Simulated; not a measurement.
One crystal and one scan (energy over volume and axial ratio) at two levels, PBEsol (plane waves to 420 eV, PAW, scalar-relativistic) and PBE (plane waves to 420 eV, PAW, scalar-relativistic), each from its own relaxed cell and on its own mesh. The cell shown is that of PBEsol.

hypothetical SnO₂ (space group P4_2/nmc)

```yaml
crystal:
  lattice:
    - [3.55777, 0.00000, 0.00000]
    - [0.00000, 3.55777, 0.00000]
    - [0.00000, 0.00000, 5.40266]
  atoms:
    - { symbol: Sn, position: [0.00000, 0.00000, 0.00000] }
    - { symbol: Sn, position: [0.50000, 0.50000, 0.50000] }
    - { symbol: O, position: [0.00000, 0.50000, 0.18202] }
    - { symbol: O, position: [0.00000, 0.50000, 0.68202] }
    - { symbol: O, position: [0.50000, 0.00000, 0.31798] }
    - { symbol: O, position: [0.50000, 0.00000, 0.81798] }
```

The relaxed cell is deformed in two ways at once: its volume V is scaled, and at that volume it is stretched along z (the c axis of the conventional cell) so that c/a changes. Fractional atomic positions are held.

The energy includes the smearing's −TS. SnO2 was placed on the given prototype; in this space group it isn't among the measured cells at hand, so it is a hypothetical phase, unless it forms under other conditions; the measured ambient cells at hand have space group No. 136. SnO2 was relaxed with its symmetry unable to fall. As the atoms are clamped, bonds stretch with the cell, which overstates energies and stresses. Percentages come from the unrounded values. Both scans cover V/V₀ from 0.920 to 1.080 and (c/a)/(c/a)₀ from 0.920 to 1.080.

Results of PBEsol:

- Lattice constant a (Å) = 3.558
- Lattice constant c (Å) = 5.403
- Relaxed volume (Å³/atom) = 11.40
- Band gap of the relaxed cell, no spin-orbit coupling (eV) = 0.93
- Modulus against c/a change at fixed volume, (3/4V)·∂²E/∂(ln c/a)² (fit, atoms clamped) (GPa) = 122

Task: What does PBE give for the same quantities?

Result: 
| quantity | PBE | PBEsol − PBE |
|---|---|---|
| Lattice constant a (Å) | 3.593 | -0.035 (-1.0 %) |
| Lattice constant c (Å) | 5.532 | -0.129 (-2.3 %) |
| Relaxed volume (Å³/atom) | 11.90 | -0.50 (-4.2 %) |
| Band gap of the relaxed cell, no spin-orbit coupling (eV) | 0.79 | +0.14 (+19 %) |
| Modulus against c/a change at fixed volume, (3/4V)·∂²E/∂(ln c/a)² (fit, atoms clamped) (GPa) | 104 | +18 (+16 %) |

PBEsol gives the higher value for: band gap of the relaxed cell, no spin-orbit coupling; modulus against c/a change at fixed volume. PBEsol gives the lower value for: lattice constant a; lattice constant c; relaxed volume. Neither level is exact: the differences show how much the result hangs on the functional.

(Under strain, the slope of the energy per volume gives the stress and its curvature an elastic modulus.)
